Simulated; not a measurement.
BiC, a known structure type with other elements, at an estimated volume

```
Bi C
1.0
     6.47342    0.00000    0.00000
     0.00000    5.84788    0.00000
     0.00000    0.00000    3.41108
Bi C
4 4
Cartesian
  1.0357 0.0000 0.8528
  5.4377 0.0000 2.5583
  4.2725 2.9239 2.5583
  2.2010 2.9239 0.8528
  4.0783 1.1696 0.8528
  2.3952 4.6783 2.5583
  0.8415 1.7544 2.5583
  5.6319 4.0935 0.8528
```

Single point with PBE, no spin polarisation. Cutoff 420 eV, PAW datasets, 5×6×10 Γ-centred k mesh, fermi-dirac filling (width 0.1 eV).

(1) Is it stable against the elements?

(2) Is there a gap?

(3) Is the cell too large or too small?

(4) Describe some of the short contacts.

(5) Which atom feels the largest force, and which way?

Origin: a known structure type with other elements, at an estimated volume, so it need not be a known compound. Caveats: atoms or cell far from equilibrium.

Results:

(1) 2.74 eV an atom against the elements' usual phases (free molecules for gases, crystals otherwise, with no correction for O₂ or N₂), so at this geometry it isn't bound against them. Relaxing would lower it.

(2) It is a metal, with about 3.4 states/eV a cell as the mean within 0.25 eV of the Fermi level, mostly C p (72 %) and Bi p (15 %).

(3) The pressure is 29.0 GPa (compression positive), so with the atoms held at these fractions the cell would first expand; the forces are large, so a full relaxation may end otherwise. The principal stresses 18.6, 32.4, 36.0 GPa differ, so its shape would change too.

(4) Bi–C at 2.45 Å: least valence density 0.44 e/Å³ and ELF 0.38 there. Bi–Bi at 2.68 Å: least valence density 0.45 e/Å³ and ELF 0.35 there. These are pseudo-fields; inside the PAW spheres they differ from the all-electron ones.

(5) The largest is on Bi2 (and as large on other atoms): 6.60 eV/Å, components (-6.59, 0.26, 0.00). It makes 96° with the line to a nearest neighbour, C8 at 2.45 Å.

The run behind this (8 atoms in its input) took 91 s on one thread (processor not recorded). The program was a development build.
